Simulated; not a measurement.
**SrFe₂As₂, a strained cell with displaced atoms**

```xyz
5
Lattice="-0.0121 3.9227 0.0159 3.9948 -0.0121 0.0113 1.9735 1.9302 -6.4081" Properties=species:S:1:pos:R:3 pbc="T T T"
Sr    0.2437    3.9054    0.0157
Fe    3.8646    1.9040   -3.1508
Fe    1.8769    3.9724   -2.8968
As    2.0225    1.9234   -2.1236
As    3.7336    3.8084   -4.5350
```

The numbers come from plane-wave PAW DFT: PBE, spin-orbit coupling, 420 eV, 5×5×3 (shifted by 0.5, 0.5, 0 steps) k points, methfessel-paxton occupations (width 0.0375 eV). Nothing was relaxed.

Magnetic state (reached from a saved solution, and it need not be the lowest): Fe2 along (-0.04, 0.61, -0.79), Fe3 along (0.04, -0.61, 0.79).

(1) Is the cell too large or too small?

(2) Is it stable against the elements?

(3) Which atom feels the largest force, and which way?

(4) What happens at the Fermi level?

(5) Give the spin moments.

Origin: a strained cell with displaced atoms, so it need not be a known compound. Caveats: the k mesh is coarse if the cell is a metal; atoms or cell far from equilibrium; the SCF threshold is loose for a stress.

Answers

(1) The pressure is 3.2 GPa (compression positive), so with the atoms held at these fractions the cell would first expand; the forces are large, so a full relaxation may end otherwise. The principal stresses -6.0, 3.5, 12.2 GPa differ, so its shape would change too.

(2) -0.23 eV an atom against the elements' usual phases (free molecules for gases, crystals otherwise, with no correction for O₂ or N₂), so it is bound against them; other compounds may still compete. Relaxing would lower it.

(3) The largest is on As4: 4.82 eV/Å, components (-1.95, 2.30, 3.76). It makes 136° with the line to a nearest neighbour, Fe3 at 2.04 Å, pointing away from it.

(4) It is a metal, with about 4 states/eV a cell as the mean within 0.25 eV of the Fermi level, mostly Fe d (77 %).

(5) Fe2 0.85, Fe3 1.30 μB of spin moment in small spheres round the atoms, which read low; net size 0.48 μB a cell.

Run time: the run behind this (5 atoms in its input) took 2.6 min of wall time on 2 threads (processor not recorded). Command: `dft run input.yaml --threads 2 --pin off --max-ram 5120MiB --backend cpu --events-out ev --progress --plain --runs-dir out`. The program was a development build.
